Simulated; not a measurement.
# CoW3: balancing the decomposition

These are results of DFT PBE, scalar-relativistic, plane waves, PAW, not measurements. Settings: cutoff 420 eV, Γ-centred meshes spaced at most about 0.3 Å⁻¹, and about 0.25 Å⁻¹ or finer for metals (2π included), Gaussian smearing. Spin is collinear.

The zero of energy is the elements' standard structures at the same level; no fitted shifts are applied.

Temperature and zero-point effects are left out. Spin–orbit coupling, which can matter for W, is left out. Another magnetic order may lie lower.

A trial structure of CoW3 (reached from: Co and W ordered on hcp sites; relaxed: space group P-6m2 (No. 187), a = 2.761 Å, c = 9.100 Å) has a formation energy of 0.358 eV/atom. At its composition the lowest mixture among the elements and 3 reference phases computed alike (known compounds that weren't computed, and may change it: Co7W6) consists of these:

```json
{"phase": "W (solid)", "source": "element", "ΔE_f (eV/atom)": "0.000"}
{"phase": "Co3W (P6_3/mmc)", "source": "COD", "ΔE_f (eV/atom)": "-0.090"}
```

Question: Write the balanced decomposition and find its energy per atom, per formula unit and per mole of formula units.

Answer: Balancing Co and W gives 3 CoW3 → 8 W + Co3W. The left side holds 12 atoms, and the products take 8/12 (W) and 4/12 (Co3W) of them. The mixture therefore lies at 8/12 × (0.000) + 4/12 × (-0.090) = -0.030 eV/atom. The reaction energy is -0.030 − (0.358) = -0.388 eV/atom. Times 4 atoms that is -1.552 eV per CoW3, and times 96.485 it is -150 kJ per mole of CoW3. Decomposition is downhill, so the trial structure is unstable against this mixture.
